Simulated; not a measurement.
CdF2 (fluorite, space group No. 225), a = b = c = 5.392 Å, α = β = γ = 90.00°; the cell used has 3 atoms.

Relaxed with r²SCAN.

Decompose the optical modes at the zone centre into irreducible representations, and say which are infrared and Raman allowed.

Point group m-3m: Γ_opt = T1u + T2g. Infrared: T1u. Raman: T2g.

Assign frequencies (DFPT, r²SCAN in a plane-wave PAW code; without the LO–TO term).

T1u 224, T2g 312 cm⁻¹.

Space group Fm-3m (fluorite). The r²SCAN relaxation kept the symmetry of its start.

Potentials: the earlier of the program's two PAW sets. The files were generated under PBE; for other functionals the program regenerates the frozen cores, and for LDA and PBEsol the local potential too.
